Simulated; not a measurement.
Y2CTe2:
```
CELL_PARAMETERS angstrom
      3.64449     0.00000     0.00000
     -1.82225     3.15622     0.00000
      0.00000     0.00000    41.00000
ATOMIC_POSITIONS crystal
  Te 0.33333 0.66667 0.40891
  Y  0.66667 0.33333 0.46703
  C  0.00000 0.00000 0.50000
  Y  0.33333 0.66667 0.53297
  Te 0.66667 0.33333 0.59109
```
The layer is periodic in x and y and isolated along z.

Relaxed with r²SCAN+D4. Special points in fractions of this cell's reciprocal vectors: Γ (0.000, 0.000, 0.000); M (0.500, 0.000, 0.000); K (0.333, 0.333, 0.000).

### Question
List the band energies nearest the Fermi level at these points for DFT-r²SCAN+D4 with PAW potentials.

### Answer
In eV from the Fermi level; about four levels below and three above (degenerate sets whole), none deeper than 8.9 eV; points with the same levels are listed once.

```tsv
k	below	above
Γ	-2.86 -1.55 -1.04 -1.04	1.39 1.39 1.82 1.82
M	-1.61 -1.06 -0.93 -0.04	0.28 0.45 3.95
K	-1.75 -1.75 -1.44 -1.44 -0.91	2.59 3.38 3.38
```

Space group P-3m1 (M2XT2 MXene (fcc sites)-type). The layer was typed in or built on a layer type; whether it exists free-standing was not checked. The r²SCAN+D4 relaxation kept the symmetry of its start; whether a distortion lowers the energy is not shown. The run is not spin-polarised. Scalar-relativistic: spin–orbit coupling is off unless named, which matters more the heavier the elements.

Potentials: the later of the program's two PAW sets.
